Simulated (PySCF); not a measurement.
A molecule has these computed properties:

| Property | Result |
|---|---|
| dipole moment (M06-2X/def2-TZVP, PySCF; gas phase, geometry B3LYP-D3(BJ)/def2-SVP) | 0.00 D |
| dipole moment (r2SCAN/def2-TZVP, PySCF; gas phase, geometry B3LYP-D3(BJ)/def2-SVP) | 0.00 D |
| orbital gap (PBE/def2-TZVP, PySCF; gas phase, geometry B3LYP-D3(BJ)/def2-SVP) | 4.07 eV |
| mean static polarisability (M06-2X/def2-TZVP, PySCF; gas phase, geometry B3LYP-D3(BJ)/def2-SVP) | 46.3 bohr³ |
| orbital gap (M06-2X/def2-TZVP, PySCF; gas phase, geometry B3LYP-D3(BJ)/def2-SVP) | 8.46 eV |
| mean static polarisability (r2SCAN/def2-TZVP, PySCF; gas phase, geometry B3LYP-D3(BJ)/def2-SVP) | 46.0 bohr³ |
| mean static polarisability (PBE/def2-TZVP, PySCF; gas phase, geometry B3LYP-D3(BJ)/def2-SVP) | 46.6 bohr³ |
| highest occupied level (M06-2X/def2-TZVP, PySCF; gas phase, geometry B3LYP-D3(BJ)/def2-SVP) | -12.13 eV |
| highest occupied level (r2SCAN/def2-TZVP, PySCF; gas phase, geometry B3LYP-D3(BJ)/def2-SVP) | -9.34 eV |

Problem. Which substance is it?
A. O4Os (SMILES [O]=[Os](=[O])(=[O])=[O])
B. C4H8OS (SMILES C[C@H]1O[C@H](C)S1)
C. C2H9FOSi2 (SMILES OC[Si@H](F)C[SiH3])
D. C2H5NOSi (SMILES C[SiH2]N=C=O)

Solution. A, O4Os (SMILES [O]=[Os](=[O])(=[O])=[O]). The others differ: C2H5NOSi (SMILES C[SiH2]N=C=O) has orbital gap 6.65 eV (PBE/def2-TZVP, PySCF; gas phase, geometry PBE0-D3(BJ)/def2-SVP) and orbital gap 10.92 eV (M06-2X/def2-TZVP, PySCF; gas phase, geometry PBE0-D3(BJ)/def2-SVP); C4H8OS (SMILES C[C@H]1O[C@H](C)S1) has dipole moment 0.30 D (M06-2X/def2-TZVP, PySCF) and mean static polarisability 72.9 bohr³ (PBE/def2-TZVP, PySCF); C2H9FOSi2 (SMILES OC[Si@H](F)C[SiH3]) has highest occupied level -6.37 eV (r2SCAN/def2-TZVP, PySCF) and orbital gap 5.19 eV (PBE/def2-TZVP, PySCF).
